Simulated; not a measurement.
A: hypothetical Mo (simple cubic), a = b = c = 2.5692 Å, α = β = γ = 90.00°
B: MgO (rock salt), a = 4.214 Å, b = 4.214 Å, c = 4.214 Å, α = 90.00°, β = 90.00°, γ = 90.00°
C: Si (space group Pm-3n), a = 4.8663 Å, b = 4.8663 Å, c = 4.8663 Å, α = 90.00°, β = 90.00°, γ = 90.00°

Scan: energy against volume (even scaling of the relaxed cell, symmetry kept). One method and one kind of scan serve all of them; meshes and ranges differ. All were relaxed with their symmetry unable to fall. Mo is run without spin polarisation. Mo was placed on the given prototype; in this space group it isn't among the measured cells at hand, so it is a hypothetical phase, unless it forms under other conditions; the measured ambient cells at hand have space group No. 229. Si was placed on the given prototype; in this space group it isn't among the measured cells at hand, so whether it has been observed is unchecked; the measured ambient cells at hand have space group No. 227. The relaxation of MgO began in P3_121 and ended in this group.

Problem. Rank these by bulk modulus (fitted) (lowest first), as PBEsol (plane waves to 420 eV, PAW, scalar-relativistic) gives it.

Solution. C (91.7 GPa), B (157 GPa), A (207 GPa)

(Under strain, the slope of the energy per volume gives the stress and its curvature an elastic modulus.)
